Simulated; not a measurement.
MoIr:
```yaml
crystal:
  lattice:
    - [4.43175, 0.00000, 0.00000]
    - [0.00000, 2.75766, 0.00000]
    - [0.00000, 0.00000, 4.82051]
  atoms:
    - { symbol: Mo, position: [0.25000, 0.00000, 0.82952] }
    - { symbol: Mo, position: [0.75000, 0.00000, 0.17048] }
    - { symbol: Ir, position: [0.25000, 0.50000, 0.32495] }
    - { symbol: Ir, position: [0.75000, 0.50000, 0.67505] }
```

Relaxed with r²SCAN. Special points in fractions of this cell's reciprocal vectors: Γ (0.000, 0.000, 0.000); X (0.500, 0.000, 0.000); S (0.500, 0.500, 0.000); Y (0.000, 0.500, 0.000); Z (0.000, 0.000, 0.500); U (0.500, 0.000, 0.500); R (0.500, 0.500, 0.500); T (0.000, 0.500, 0.500).

**Question.** List the band energies nearest the Fermi level at these points for DFT-r²SCAN with PAW potentials.

**Answer.** In eV from the Fermi level; about four levels below and three above (degenerate sets whole), none deeper than 8.9 eV; points with the same levels are listed once.

```tsv
k	below	above
Γ	-1.25 -1.18 -0.87 -0.29	0.98 2.33 2.88
X	-2.05 -2.05 -0.96 -0.96	0.61 0.61 1.68 1.68
S	-1.90 -1.90 -1.37 -1.37	0.02 0.02 2.15 2.15
Y	-1.30 -1.12 -1.00 -0.12	1.42 2.02 2.08
Z	-0.90 -0.89 -0.79 -0.64	0.88 1.38 1.74
U	-1.72 -1.72 -0.96 -0.96	1.40 1.40 1.75 1.75
R	-4.53 -4.53 -1.12 -1.12	0.28 0.28 0.61 0.61
T	-1.57 -1.24 -1.11 -0.47	2.00 2.36 2.41
```

Space group Pmma. The first step of the workflow began from a Materials Project structure, measured or hypothetical; the Crystallography Open Database files this formula in space group No. 51, but the cells were not matched. Its standing as an ambient phase is unchecked. The cell was relaxed with r²SCAN under the symmetry of its start; its stability against distortions is not shown here. No spin polarisation was allowed. Spin–orbit coupling is left out wherever it is not named.

Potentials: the later of the program's two PAW sets.
